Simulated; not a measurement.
Na6MgCl8:
```yaml
crystal:
  lattice:
    - [0.00000, 5.57599, 5.57599]
    - [5.57599, 0.00000, 5.57599]
    - [5.57599, 5.57599, 0.00000]
  atoms:
    - { symbol: Na, position: [0.50000, 0.00000, 0.00000] }
    - { symbol: Na, position: [0.50000, 0.00000, 0.50000] }
    - { symbol: Na, position: [0.00000, 0.50000, 0.50000] }
    - { symbol: Na, position: [0.00000, 0.50000, 0.00000] }
    - { symbol: Na, position: [0.50000, 0.50000, 0.00000] }
    - { symbol: Na, position: [0.00000, 0.00000, 0.50000] }
    - { symbol: Mg, position: [0.00000, 0.00000, 0.00000] }
    - { symbol: Cl, position: [0.25000, 0.25000, 0.25000] }
    - { symbol: Cl, position: [0.75000, 0.75000, 0.75000] }
    - { symbol: Cl, position: [0.77304, 0.22696, 0.22696] }
    - { symbol: Cl, position: [0.22696, 0.77304, 0.77304] }
    - { symbol: Cl, position: [0.22696, 0.77304, 0.22696] }
    - { symbol: Cl, position: [0.77304, 0.22696, 0.77304] }
    - { symbol: Cl, position: [0.22696, 0.22696, 0.77304] }
    - { symbol: Cl, position: [0.77304, 0.77304, 0.22696] }
```

Relaxed with r²SCAN.

Problem. Give charges and volumes of the independent atoms from Bader basins, with the unnamed program at the r²SCAN level (PAW).

Solution. 

```csv
atom,Bader charge (e),Bader volume (Å³)
Na1,+0.88,9.2
Mg7,+1.74,5.6
Cl8,-0.88,34.9
Cl10,-0.88,34.8
```

The atomic basins do not fill the whole cell: a small part of its volume is assigned to no atom. Space group Fm-3m. The workflow started from a Materials Project entry (that database holds measured and hypothetical structures alike); the Crystallography Open Database copy checked does not list it. Whether it is the stable phase at ambient conditions was not checked. Symmetry was held in the r²SCAN relaxation; its stability against distortions is not shown here.

Potentials: the later of the program's two PAW sets.
